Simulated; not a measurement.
InOF in space group Fddd (No. 70; In on 16f, O on 16g, F on 16d) at seven volumes, r²SCAN (plane waves, PAW), shape and atoms relaxed at each. One row is withheld.

| V (Å³/atom) | P (GPa) | gap on the k-mesh (eV) |
|---|---|---|
| 11.485 | 18.50 | 2.79 |
| 11.864 | 11.27 | 2.56 |
| 12.242 | ? | ? |
| 12.621 | 0.00 | 2.14 |
| 13.000 | -4.37 | 1.94 |
| 13.378 | -8.05 | 1.76 |
| 13.757 | -11.16 | 1.58 |

Problem. Fit the shown pressures and predict the withheld one.

Solution. Third-order Birch–Murnaghan: P = (3/2)B₀(x^(7/2) − x^(5/2))[1 + (3/4)(B′ − 4)(x − 1)] with x = (V₀/V)^(2/3). Least squares on the six rows gives V₀ = 12.621 Å³/atom, B₀ = 157.9 GPa, B′ = 4.60. At V = 12.242, x = 1.0205 and P = 5.16 GPa. The run itself gave 5.16 GPa.

Problem. Do the same for the gap.

Solution. A parabola in y = ln(V/V₀) gives E_g = 2.14 + (-6.7)y + (2)y² eV; at y = -0.0305 that is 2.34 eV. The run gave 2.35 eV.

The first step of the workflow began from a Materials Project structure, measured or hypothetical; the Crystallography Open Database files this formula in space group No. 70, but the cells were not matched. Whether it is the stable phase at ambient conditions was not checked. The cell was relaxed with r²SCAN under the symmetry of its start; its stability against distortions is not shown here. Scalar-relativistic: spin–orbit coupling is off unless named, which matters more the heavier the elements.

Potentials: the later of the program's two PAW sets.
